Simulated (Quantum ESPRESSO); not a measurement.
```xyz
10
Lattice="0.0000 4.1303 4.1303 4.1303 0.0000 4.1303 4.1303 4.1303 0.0000" Properties=species:S:1:pos:R:3 pbc="T T T"
Ba     6.1954     6.1954     6.1954
Ba     2.0651     2.0651     2.0651
Zn     4.1303     4.1303     4.1303
W      0.0000     0.0000     0.0000
O      4.1303     6.2573     4.1303
O      4.1303     2.0032     4.1303
O      2.0032     4.1303     4.1303
O      6.2573     4.1303     4.1303
O      4.1303     4.1303     6.2573
O      4.1303     4.1303     2.0032
```
The cell was made here from a computed Materials Project entry: O5 and its equivalents moved by 0.04 Å along (0.00, -1.00, 0.00), space group kept. The parent is Ba2ZnWO6 in Fm-3m; whether this form has been observed was not checked. Stability against distortions was not tested. The run has no spin polarisation.

A lattice sum over point charges, one formal value an element (Ba +2, Zn +2, W +6, O -2), with no Sternheimer factor, costs far less than a self-consistent run. Taken along the main axis of each site's self-consistent tensor, it gives:

```tsv
site	V along that axis, point charges (a.u.)
O (atoms 5, 6, 7, 8, 9, 10)	0.194
```

Question: How do the values of the PAW reconstruction of the field gradient on a scalar-relativistic PBE ground state (a modified build of Quantum ESPRESSO, JTH datasets) compare?

Answer: 
| site | Vzz, PAW (a.u.) | PAW over point charges |
|---|---|---|
| O | 0.394 | 2.0 |
  Cores are frozen. Against all-electron runs on small test molecules, this scheme's |Vzz| missed by −2 to +6 % on O.
